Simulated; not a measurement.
Geometry optimisation: input, command and trajectory.

```yaml
crystal:
  lattice:
    - [5.2927529974, 0.0, 0.0]
    - [0.0, 5.2927529974, 0.0]
    - [0.0, 0.0, 5.2927529974]
  atoms:
    - { symbol: Sn, position: [0.0, 0.0, 0.0] }
    - { symbol: Sn, position: [0.5, 0.5, 0.5] }
    - { symbol: F, position: [0.0, 0.5, 0.25] }
    - { symbol: F, position: [0.0, 0.5, 0.75] }
    - { symbol: F, position: [0.25, 0.0, 0.5] }
    - { symbol: F, position: [0.75, 0.0, 0.5] }
    - { symbol: F, position: [0.5, 0.75, 0.0] }
    - { symbol: F, position: [0.5, 0.25, 0.0] }
basis:
  ecutwfc: 420
kpoints:
  mp_grid: { grid: [4, 4, 4] }
hamiltonian:
  xc: pbe
scf:
  occupations: { method: gaussian, width: 0.1 }
  lower_state_search: "off"
output:
  forces: true
  stress: true
  eigenvalues: true
relax:
  adjacent_minimum: "off"
  f_tol: 0.04
  max_steps: 70
  cell: { stress_tol: 0.4 }
```

```bash
dft run input.yaml --threads 1 --pin off --max-ram 2560MiB --backend cpu --events-out ev --progress --plain --runs-dir out
```

The calculation used an electronic-structure code, DFT PBE, scalar-relativistic, plane waves, PAW.

Of 6 frames 6 are shown, positions in Å and forces in eV/Å; the SCF threshold varies from step to step. Steps run on the plane waves of an earlier cell, with a Pulay correction in the pressure. The basis is chosen afresh for the last frame, the zero of the energies, and at times for earlier ones too; energy and pressure step there, also at an unchanged geometry. Here that happened at step 6 (4 meV/atom, -0.8 GPa); the frames before carry an error of that size.

```xyz
8
Lattice="5.2928 0.0000 0.0000 0.0000 5.2928 0.0000 0.0000 0.0000 5.2928" Properties=species:S:1:pos:R:3:forces:R:3 pbc="T T T" step=1 free_energy_over_end_meV_per_atom=515.87 pressure_GPa=-12.60
Sn    0.0000    0.0000    0.0000    0.0000    0.0000    0.0000
Sn    2.6464    2.6464    2.6464    0.0000    0.0000    0.0000
F     0.0000    2.6464    1.3232    0.0000    0.0000    0.0000
F     0.0000    2.6464    3.9696    0.0000    0.0000    0.0000
F     1.3232    0.0000    2.6464    0.0000    0.0000    0.0000
F     3.9696    0.0000    2.6464    0.0000    0.0000    0.0000
F     2.6464    3.9696    0.0000    0.0000    0.0000    0.0000
F     2.6464    1.3232    0.0000    0.0000    0.0000    0.0000
8
Lattice="5.0347 0.0000 0.0000 0.0000 5.0347 0.0000 0.0000 0.0000 5.0347" Properties=species:S:1:pos:R:3:forces:R:3 pbc="T T T" step=2 free_energy_over_end_meV_per_atom=301.74 pressure_GPa=-12.95
Sn    0.0000    0.0000    0.0000    0.0000    0.0000    0.0000
Sn    2.5174    2.5174    2.5174    0.0000    0.0000    0.0000
F     0.0000    2.5174    1.2587    0.0000    0.0000    0.0000
F     0.0000    2.5174    3.7760    0.0000    0.0000    0.0000
F     1.2587    0.0000    2.5174    0.0000    0.0000    0.0000
F     3.7760    0.0000    2.5174    0.0000    0.0000    0.0000
F     2.5174    3.7760    0.0000    0.0000    0.0000    0.0000
F     2.5174    1.2587    0.0000    0.0000    0.0000    0.0000
8
Lattice="4.7767 0.0000 0.0000 0.0000 4.7767 0.0000 0.0000 0.0000 4.7767" Properties=species:S:1:pos:R:3:forces:R:3 pbc="T T T" step=3 free_energy_over_end_meV_per_atom=107.72 pressure_GPa=-11.83
Sn    0.0000    0.0000    0.0000    0.0000    0.0000    0.0000
Sn    2.3884    2.3884    2.3884    0.0000    0.0000    0.0000
F     0.0000    2.3884    1.1942    0.0000    0.0000    0.0000
F     0.0000    2.3884    3.5825    0.0000    0.0000    0.0000
F     1.1942    0.0000    2.3884    0.0000    0.0000    0.0000
F     3.5825    0.0000    2.3884    0.0000    0.0000    0.0000
F     2.3884    3.5825    0.0000    0.0000    0.0000    0.0000
F     2.3884    1.1942    0.0000    0.0000    0.0000    0.0000
8
Lattice="4.5121 0.0000 0.0000 0.0000 4.5121 0.0000 0.0000 0.0000 4.5121" Properties=species:S:1:pos:R:3:forces:R:3 pbc="T T T" step=4 free_energy_over_end_meV_per_atom=-3.64 pressure_GPa=-0.67
Sn    0.0000    0.0000    0.0000    0.0000    0.0000    0.0000
Sn    2.2560    2.2560    2.2560    0.0000    0.0000    0.0000
F     0.0000    2.2560    1.1280    0.0000    0.0000    0.0000
F     0.0000    2.2560    3.3841    0.0000    0.0000    0.0000
F     1.1280    0.0000    2.2560    0.0000    0.0000    0.0000
F     3.3841    0.0000    2.2560    0.0000    0.0000    0.0000
F     2.2560    3.3841    0.0000    0.0000    0.0000    0.0000
F     2.2560    1.1280    0.0000    0.0000    0.0000    0.0000
8
Lattice="4.4981 0.0000 0.0000 0.0000 4.4981 0.0000 0.0000 0.0000 4.4981" Properties=species:S:1:pos:R:3:forces:R:3 pbc="T T T" step=5 free_energy_over_end_meV_per_atom=-4.26 pressure_GPa=0.37
Sn    0.0000    0.0000    0.0000    0.0000    0.0000    0.0000
Sn    2.2490    2.2490    2.2490    0.0000    0.0000    0.0000
F     0.0000    2.2490    1.1245    0.0000    0.0000    0.0000
F     0.0000    2.2490    3.3736    0.0000    0.0000    0.0000
F     1.1245    0.0000    2.2490    0.0000    0.0000    0.0000
F     3.3736    0.0000    2.2490    0.0000    0.0000    0.0000
F     2.2490    3.3736    0.0000    0.0000    0.0000    0.0000
F     2.2490    1.1245    0.0000    0.0000    0.0000    0.0000
8
Lattice="4.4981 0.0000 0.0000 0.0000 4.4981 0.0000 0.0000 0.0000 4.4981" Properties=species:S:1:pos:R:3:forces:R:3 pbc="T T T" step=6 free_energy_over_end_meV_per_atom=0.00 pressure_GPa=-0.38
Sn    0.0000    0.0000    0.0000    0.0000    0.0000    0.0000
Sn    2.2490    2.2490    2.2490    0.0000    0.0000    0.0000
F     0.0000    2.2490    1.1245    0.0000    0.0000    0.0000
F     0.0000    2.2490    3.3736    0.0000    0.0000    0.0000
F     1.1245    0.0000    2.2490    0.0000    0.0000    0.0000
F     3.3736    0.0000    2.2490    0.0000    0.0000    0.0000
F     2.2490    3.3736    0.0000    0.0000    0.0000    0.0000
F     2.2490    1.1245    0.0000    0.0000    0.0000    0.0000
```

The start puts this composition into another compound's structure type, which needn't suit it. The cell shrinks from 18.5 to 11.4 Å³ an atom, so the end can be far from any stable crystal. At the end the space group is Pm-3n (tolerance 0.05 Å).

Time: 27 s on 1 thread of Arm Neoverse V1 (shared host), peak memory 0.38 GiB.

The k mesh is coarse.